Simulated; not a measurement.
**ZrCl4: computed property card**

ZrCl4:
```yaml
crystal:
  lattice:
    - [6.14400, 0.00000, 0.00000]
    - [0.00000, 7.14678, 0.00000]
    - [-1.99563, 0.00000, 5.73803]
  atoms:
    - { symbol: Zr, position: [0.00000, 0.83105, 0.75000] }
    - { symbol: Zr, position: [0.00000, 0.16895, 0.25000] }
    - { symbol: Cl, position: [0.73711, 0.37300, 0.00952] }
    - { symbol: Cl, position: [0.26289, 0.62700, 0.99048] }
    - { symbol: Cl, position: [0.26289, 0.37300, 0.49048] }
    - { symbol: Cl, position: [0.73711, 0.62700, 0.50952] }
    - { symbol: Cl, position: [0.23461, 0.88939, 0.49596] }
    - { symbol: Cl, position: [0.76539, 0.11061, 0.50404] }
    - { symbol: Cl, position: [0.76539, 0.88939, 0.00404] }
    - { symbol: Cl, position: [0.23461, 0.11061, 0.99596] }
```

Space group P2/c (No. 13); conventional cell a = 6.144 Å, b = 7.147 Å, c = 6.075 Å, α = γ = 90.00°, β = 109.18°.

Method: LDA (plane waves, PAW). Geometry: relaxed at this level of theory. Other levels are named where they apply.

### Cell and energy

Volume per atom: 25.20 Å³
Density: 3.07 g/cm³
Formation energy from the elements (no fitted shifts): -1.77 eV/atom

### Electronic structure

- Band gap: 3.34 eV (indirect)
- Valence-band maximum: at Γ
- Conduction-band minimum: off the standard path, at k = (0.365, 0.000, -0.490) in fractions of the reciprocal vectors
- Smallest direct gap on the standard path: 3.37 eV
- Electron effective mass: 1.4, 3.2, 5.1 mₑ (principal values)
- Hole effective mass: 0.93, 1.0, 7.7 mₑ (principal values)

### Mechanics

- Bulk modulus (Birch–Murnaghan fit): 14.4 GPa
- Pressure derivative B′: 9.7
- Elastic constants (relaxed ions, GPa): C11 = 23.6, C22 = 22.5, C33 = 39.2, C12 = 9.1, C13 = 8.3, C23 = 9.1, C44 = 9.5, C55 = 7.0, C66 = 7.0, C15 = 3.1, C25 = -1.9, C35 = -5.8, C46 = -2.2
- Mechanical stability: stable (all eigenvalues of C positive)
- Hill bulk and shear moduli: 15.0 and 7.7 GPa
- Young's modulus: 19.8 GPa
- Poisson's ratio: 0.28
- Debye temperature from the elastic constants: 179 K

### Dielectric response

- Electronic dielectric constant ε∞ (DFPT) = 3.55 (xx), 3.75 (yy), 4.04 (zz)
- Static dielectric constant ε0 (ions relaxed, cell fixed) = 4.83 (xx), 5.46 (yy), 9.82 (zz)
- Born charges (a third of the trace) = Zr +4.11, Cl -1.11 to -0.95 e

### Phonons

- Highest zone-centre frequency (without LO–TO term) = 404 cm⁻¹
- Zone-centre stability = no imaginary mode at Γ
- Dynamical stability on the path = stable (no imaginary branch)
- Zero-point energy = 32.8 meV/atom
- Vibrational entropy at 300 K = 36.5 J/(K·mol of atoms)

The first step of the workflow began from a Materials Project structure, measured or hypothetical; the Crystallography Open Database files this formula in space group No. 13, but the cells were not matched. Its standing as an ambient phase is unchecked. The cell was relaxed with LDA under the symmetry of its start. No spin polarisation was allowed. A crystal of weakly bound chains computed without a dispersion correction: the cell and the soft elastic constants depend strongly on that. The references are the lowest solids computed at this level, not always the standard phases (solids in place of the gases). Scalar-relativistic: spin–orbit coupling is off unless named, which matters more the heavier the elements.

Potentials: the earlier of the program's two PAW sets. The files were generated under PBE; for other functionals the program regenerates the frozen cores, and for LDA and PBEsol the local potential too.
